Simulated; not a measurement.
Consider the following.

MgF2:
```
CELL_PARAMETERS angstrom
      4.69803     0.00000     0.00000
      0.00000     4.69803     0.00000
      0.00000     0.00000     3.09267
ATOMIC_POSITIONS crystal
  Mg 0.00000 0.00000 0.00000
  Mg 0.50000 0.50000 0.50000
  F  0.30357 0.30357 0.00000
  F  0.19643 0.80357 0.50000
  F  0.69643 0.69643 0.00000
  F  0.80357 0.19643 0.50000
```

This is the PBE-relaxed structure.

Task: All from DFT-PBE with PAW potentials, unless another level is named. Estimate the Bader charges.

Result: Mg +1.78, F -0.89 e.

Space group P4_2/mnm (rutile). The cell was relaxed with PBE under the symmetry of its start.

Potentials: the later of the program's two PAW sets.
